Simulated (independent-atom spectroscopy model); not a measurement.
**Angle-resolved photoemission from 1.8 nm ZnO on Si**

Simulated: angle-resolved photoelectron peak ratio of a uniform film on a substrate, with effective attenuation lengths from TPP-2M inelastic mean free paths (nominal band gaps) corrected for elastic scattering by the single-scattering albedo, Dirac-Hartree-Slater cross sections, magic-angle geometry in the dipole approximation. Angles are from the surface normal. Film ZnO (5.25 g/cm³) on Si (2.33 g/cm³), photon energy 9251.7 eV, peaks Zn 2s (film) and Si 1s (substrate).

Attenuation lengths: 10.4 nm for the film peak in the film, 9.71 nm for the substrate peak in the film and 12.1 nm in the substrate.

The ratio is R = R∞·[1 − exp(−d/(L_f cos θ))]/exp(−d/(L_s cos θ)), with L_f and L_s the first two lengths and R∞ = 0.7301 the ratio of the bulk signals, which holds the third.

| emission angle (°) | film/substrate ratio |
| --- | --- |
| 0 | 0.139 |
| 10 | 0.141 |
| 20 | 0.149 |
| 30 | 0.163 |
| 40 | 0.187 |
| 45 | 0.205 |
| 50 | 0.229 |
| 55 | 0.262 |
